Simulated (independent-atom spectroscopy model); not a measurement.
Model calculation of the angle-resolved photoelectron peak ratio of a uniform film on a substrate, with effective attenuation lengths from TPP-2M inelastic mean free paths (nominal band gaps) corrected for elastic scattering by the single-scattering albedo, Dirac-Hartree-Slater cross sections, magic-angle geometry in the dipole approximation. Angles are from the surface normal. Film Sc (2.94 g/cm³) on InP (4.81 g/cm³), photon energy 9251.7 eV, peaks Sc 1s (film) and In 2p3/2 (substrate).

Attenuation lengths: 8.69 nm for the film peak in the film, 9.90 nm for the substrate peak in the film and 8.48 nm in the substrate.

**Question.** The model is R = R∞·[1 − exp(−d/(L_f cos θ))]/exp(−d/(L_s cos θ)), with L_f and L_s the lengths of the film and substrate peaks in the film, and R∞ = 1.536 the ratio of the two bulk signals. How thick is the film?

```tsv
emission angle (°)	film/substrate ratio
0	1.03
10	1.05
20	1.11
30	1.23
40	1.45
45	1.61
50	1.83
55	2.15
```

**Answer.** d = 4.7 nm. At normal emission 1 − exp(−d/L_f) = 0.418 and exp(−d/L_s) = 0.622, which gives R ≈ 1.03.
